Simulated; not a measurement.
**NaTl-type PaTl**

Computed with an electronic-structure code (plane waves, PAW, 420 eV cutoff): PBEsol, scalar-relativistic, collinear spin, Γ-centred 8×8×8 mesh, 0.05 eV Gaussian smearing; PAW files: the program's generated set soft_2.

```cif
data_structure
_symmetry_space_group_name_H-M 'Fd-3m:1'
_symmetry_Int_Tables_number 227
_cell_length_a 7.3995
_cell_length_b 7.3995
_cell_length_c 7.3995
_cell_angle_alpha 90.000
_cell_angle_beta 90.000
_cell_angle_gamma 90.000
_cell_volume 405.14
loop_
_atom_site_label
_atom_site_type_symbol
_atom_site_symmetry_multiplicity
_atom_site_Wyckoff_symbol
_atom_site_fract_x
_atom_site_fract_y
_atom_site_fract_z
_atom_site_occupancy
Pa1 Pa 8 a 0.25000 0.25000 0.25000 1
Tl1 Tl 8 b 0.00000 0.00000 0.50000 1
```

The structure was built from a prototype; whether the compound forms in it isn't claimed.

Magnetic state: ferromagnetic, site spin moments Pa 0.34 μB.

The cell above was scaled in volume, its shape and atoms being fixed by the lattice's symmetry. Energies are counted from the cell above.

The cell is relaxed to zero pressure at this level.

```
V (Å³/atom)  ΔE (meV/atom)  P (GPa)  largest moment (μB)
      24.31           11.0      3.6                 0.30
      24.81            2.6      1.7                 0.32
      25.32            0.0      0.0                 0.34
      25.83            2.6     -1.5                 0.43
      26.33            9.2     -2.7                 0.59
```

Question: What do the points give for the equilibrium volume, the bulk modulus and its pressure derivative (third-order Birch–Murnaghan)?

Answer: V0 = 25.31 Å³/atom, B0 = 79 GPa, B0′ isn't fixed: the energies give 7.5, and a fit of the pressures differs by over 0.35.

B0·V0 = 79.4 GPa × 25.31 Å³ = 12.54 eV/atom sets the scale: near the minimum ΔE ≈ ½ B0 V0 x², with x = V/V0 − 1, and a pressure of 0.8 GPa squeezes the volume by about 1 %. At the ends of the curve: x = −3.9 % predicts 9.8 meV/atom and the run gives 11.0; x = +4.1 % predicts 10.3 meV/atom and the run gives 9.2. The curve is steeper than the parabola on the compressed side and flatter on the expanded side: the bulk modulus rises with pressure.

The moment grows with the volume: wider spacing narrows the bands, and exchange then polarises them more fully.

The moments change along the equation of state, so B0 holds a magnetic softening and is less sure. Scalar-relativistic only: spin–orbit splittings of the heavy atoms' levels are missing. The run wasn't fully tested for a lower electronic state. Site moments are of spin, integrated over atomic spheres. Only parallel moments were tried, so the real magnetic order may be another. The run is a metal.

Time and hardware: 5 of the runs behind this (inputs of 4 atoms) needed 9.6 to 16 s of wall time each (median 11 s), on 4 threads (processor not recorded). The program was a development build.
